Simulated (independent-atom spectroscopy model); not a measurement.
**NiH₆Br₂N₂: X-ray fluorescence**

Material: NiH₆Br₂N₂, density 2.969 g/cm³ (from a DFT-relaxed cell). Calculated with the Sherman equation for a thick sample under monochromatic light: primary fluorescence only, ideal detector. Only a fixed set of main lines is modelled (Kα, Kβ; from Sc Lℓ, Lη, Lα, Lβ1-4,6,15, Lγ1-3; from Gd Mα and Mβ, which are rough), and Siegbahn partners within 80 eV are merged at their weighted mean. Lines under 1 keV or 0.3 % are left out.

Input settings:

```yaml
task: "xrf"
elements: ["Ni", "H", "Br", "N"]
counts: [1, 6, 2, 2]
density: 2.969   # g/cm^3
photon_energy: 8.048   # keV
incidence_angle: 45   # deg
take_off_angle: 45   # deg
```

Conditions: 8.048 keV photons, incidence 45°, take-off 45° from the surface.

```
energy (keV)  assignment  relative intensity  depth (μm)
       1.293       Br Lℓ                 3.1        0.93
       1.339       Br Lη                 1.4         1.0
       1.481    Br Lα1,2               100.0         1.3
       1.523      Br Lβ6                0.54         1.4
       1.526      Br Lβ1                51.2         1.4
       1.598    Br Lβ3,4                 5.4        0.56
       1.777    Br Lγ2,3                0.49        0.72
```

The depth is the 1/e sampling depth of each line in this geometry.

No peak is listed for Ni, H, N: its lines are not excited, lie outside the range or fall under the cut.
